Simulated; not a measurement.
La2MgNiO6 in space group R-3 (No. 148; La on 6c, Mg on 3b, Ni on 3a, O on 18f) under volume change, r²SCAN in a plane-wave PAW code, shape and atoms relaxed at each volume.

```tsv
V (Å³/atom)	E − E(relaxed) (meV/atom)	P (GPa)	gap on the k-mesh (eV)
10.371	57.4	19.51	1.87
10.713	[?]	[?]	[?]
11.055	5.7	5.47	1.72
11.397	0.0	0.01	1.66
11.739	[?]	[?]	[?]
12.081	19.2	-8.53	1.54
12.423	41.0	-11.81	1.48
```

Complete the blanks.


- 10.713, E − E(relaxed) (meV/atom): 24.1
- 10.713, P (GPa): 11.91
- 10.713, gap on the k-mesh (eV): 1.79
- 11.739, E − E(relaxed) (meV/atom): 5.1
- 11.739, P (GPa): -4.62
- 11.739, gap on the k-mesh (eV): 1.59

What does a third-order Birch–Murnaghan fit give for V₀, B₀ and B′?

V₀ = 11.40 Å³/atom, B₀ = 167 GPa, B′ = 4.5.

How does the gap respond to pressure near equilibrium?

dE_g/d ln V ≈ -2.1 eV, so dE_g/dP = −(dE_g/d ln V)/B₀ ≈ 13 meV/GPa (for the gap sampled on this mesh).

The first step of the workflow began from a Materials Project structure, measured or hypothetical; the Crystallography Open Database copy checked does not list it. With Mg and Ni taken as one species the cell has the higher symmetry R-3c, so it may be an ordered model of a mixed-site phase. Its standing as an ambient phase is unchecked. The r²SCAN relaxation kept the symmetry of its start; whether a distortion lowers the energy is not shown. The run is not spin-polarised. No Hubbard U is applied. Scalar-relativistic: spin–orbit coupling is off unless named, which matters more the heavier the elements.

Potentials: the later of the program's two PAW sets.
